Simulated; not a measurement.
Q: CaClF in space group P4/nmm (No. 129; Ca on 2c, Cl on 2c, F on 2a) is relaxed with r²SCAN (plane waves, PAW). What lattice parameters of the conventional cell result?

A: a = 3.866 Å, c = 6.875 Å.

Q: Give the free coordinates with the occupied sites.

A: In one choice of origin and axes:

```csv
atom,site,symmetry,x,y,z
Ca,2c,4mm,0.5000,0.0000,0.1932
Cl,2c,4mm,0.0000,0.5000,0.3533
F,2a,-4m2,0.0000,0.0000,0.0000
```

Q: Is it a metal or does it have a gap at this level?

A: A gap of 6.28 eV.

The first step of the workflow began from a Materials Project structure, measured or hypothetical; the Crystallography Open Database files this formula in space group No. 129, but the cells were not matched. Whether it is the stable phase at ambient conditions was not checked. The cell was relaxed with r²SCAN under the symmetry of its start; its stability against distortions is not shown here.

Potentials: the later of the program's two PAW sets.
